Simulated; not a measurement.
BP:
```xyz
2
Lattice="0.0000 2.2453 2.2453 2.2453 0.0000 2.2453 2.2453 2.2453 0.0000" Properties=species:S:1:pos:R:3 pbc="T T T"
P      3.3679     3.3679     3.3679
B      0.0000     0.0000     0.0000
```

Tensor components refer to the Cartesian frame of this cell.

Task: Give the high-frequency dielectric tensor and the Born effective charge tensors of the independent atoms from DFPT, LDA (plane waves, PAW).

Result: 
ε∞:
```
9.18  0.00  0.00
0.00  9.18  0.00
0.00  0.00  9.18
```
Z* of atom 1 (P), rows: field, columns: displacement, in e:
```
0.64  0.00  0.00
0.00  0.64  0.00
0.00  0.00  0.64
```
Z* of atom 2 (B), rows: field, columns: displacement, in e:
```
-0.64   0.00   0.00
 0.00  -0.64   0.00
 0.00   0.00  -0.64
```

Space group F-43m (zinc blende). The LDA relaxation kept the symmetry of its start; phonons on a q-mesh show no instability.

Potentials: the later of the program's two PAW sets.
